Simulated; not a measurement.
Polymorphs of Ta2O5, each relaxed with the unnamed program at the r²SCAN level (PAW):

A: Pbam
a = 6.2097 Å, b = 7.3252 Å, c = 3.7884 Å, α = β = γ = 90.00°

```json
[
 {"atom": "Ta", "site": "4g", "symmetry": "..m", "x": "0.2755", "y": "0.1191", "z": "0.0000"},
 {"atom": "O", "site": "4h", "symmetry": "..m", "x": "0.3014", "y": "0.1564", "z": "0.5000"},
 {"atom": "O", "site": "2a", "symmetry": "..2/m", "x": "0.0000", "y": "0.0000", "z": "0.0000"},
 {"atom": "O", "site": "4g", "symmetry": "..m", "x": "0.1104", "y": "0.3598", "z": "0.0000"}
]
```

B: Cmmm
a = 3.839 Å, b = 13.029 Å, c = 3.857 Å, α = β = γ = 90.00°

```csv
atom,site,symmetry,x,y,z
Ta,4i,m2m,0.0000,0.1457,0.0000
O,4j,m2m,0.5000,0.3506,0.5000
O,4i,m2m,0.0000,0.3149,0.0000
O,2a,mmm,0.0000,0.0000,0.0000
```

C: C2/c
a = 12.820 Å, b = 4.865 Å, c = 5.532 Å, α = 90.00°, β = 103.81°, γ = 90.00°

| atom | site | symmetry | x | y | z |
|---|---|---|---|---|---|
| Ta | 8f | 1 | 0.1403 | 0.2464 | 0.2661 |
| O | 8f | 1 | 0.3898 | 0.0548 | 0.0248 |
| O | 8f | 1 | 0.2049 | 0.0706 | 0.6276 |
| O | 4e | 2 | 0.0000 | 0.1031 | 0.2500 |

### Question
Put the candidates in order of energy per atom at 0 K, lowest first, for r²SCAN.

### Answer
C (+0 meV/atom), B (+14 meV/atom), A (+21 meV/atom)

### Question
Give each one's gap.

### Answer
A 2.70 eV; B 2.70 eV; C 3.68 eV.

Built on a structure type that need not be the filed one of that space group: A. Typed or built starts, not in the databases checked: C. Standing as an ambient phase not checked: A; B. All cells were relaxed under the symmetry of their starts (and spin orders); stability against distortions was not tested throughout. Rows with no word on spin ran without spin polarisation. Scalar-relativistic: spin–orbit coupling is off unless named, which matters more the heavier the elements.

Energies hold the estimated change up to a 700 eV cutoff; steps of a few meV lie near the error of the meshes.

Potentials: the earlier of the program's two PAW sets.
